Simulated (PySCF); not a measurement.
## CH3Cl2In (SMILES [CH3][In]([Cl])[Cl]): values from several kinds of calculation

| quantity | value | level | conditions |
|---|---|---|---|
| dipole moment | 3.80 D | PBE/def2-TZVP, PySCF | [1] |
| dipole moment | 3.93 D | r2SCAN/def2-TZVP, PySCF | [1] |
| highest occupied level | -7.24 eV | PBE/def2-TZVP, PySCF | [1] |
| highest occupied level | -7.56 eV | r2SCAN/def2-TZVP, PySCF | [1] |
| mean static polarisability | 76.4 bohr³ | PBE/def2-TZVP, PySCF | [1] |
| mean static polarisability | 74.1 bohr³ | r2SCAN/def2-TZVP, PySCF | [1] |
| orbital gap | 4.46 eV | PBE/def2-TZVP, PySCF | [1] |
| orbital gap | 5.00 eV | r2SCAN/def2-TZVP, PySCF | [1] |

[1] gas phase, geometry B3LYP-D3(BJ)/def2-SVP.

Each value carries the errors of the level beside it; levels differ from row to row.
